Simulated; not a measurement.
The relaxed structure here is a generated cell of MnSi: the first start was made by placing the elements on the sites of a structure type, and the end was not matched to a known phase here, so it may be hypothetical. Known forms of MnSi include space group No. 198.

One stationary structure of MnSi. These are r2SCAN (plane waves to 500 eV, PAW, scalar-relativistic) values and carry that method's errors.

```xyz
4
Lattice="2.7388 0.0000 0.0000 -1.3694 2.3718 0.0000 0.0000 0.0000 7.6904" Properties=species:S:1:pos:R:3 pbc="T T T"
Mn     0.0000     0.0000     0.0000
Mn     0.0000     0.0000     3.8452
Si     0.0000     1.5812     1.9226
Si     0.0000     1.5812     5.7678
```

### Question
Find the space group and the Wyckoff positions (tolerance 0.01 Å).

### Answer
Space group P-6m2 (No. 187); a = 2.7388 Å, b = 2.7388 Å, c = 3.8452 Å, α = 90.00°, β = 90.00°, γ = 120.00°

```csv
atom,site,symmetry,x,y,z
Mn,1a,-6m2,0.0000,0.0000,0.0000
Si,1d,-6m2,0.3333,0.6667,0.5000
```

### Question
Give the shortest distances between elements (the closest pairs, up to four, under 3.6 Å).

### Answer
Mn–Si 2.49 Å; Mn–Mn 2.74 Å; Si–Si 2.74 Å.

```json
{
  "volume_per_atom": "12.49 Å³",
  "density": "5.52 g/cm³",
  "band_gap": "no gap (metallic)",
  "Density of states at the Fermi level": "about 0.46 states/eV/atom (0.05 eV Fermi–Dirac broadening, 19×19×6 k-mesh)",
  "magnetic_moment": "net 0.00 μB/atom, antiferromagnetic"
}
```

Spin state reached: antiferromagnetic (net 0.00 μB/atom), from parallel starting moments; other spin orders were not run from this start. r2SCAN tends to overstate moments in metals.

It was reached from a disturbed, doubled copy of a ferromagnetic P-6m2 (No. 187) cell, against which it lies -0.02 eV/atom. The atoms went back to the same structure type, so this difference goes with the change from ferromagnetic to antiferromagnetic order, not with a new structure.
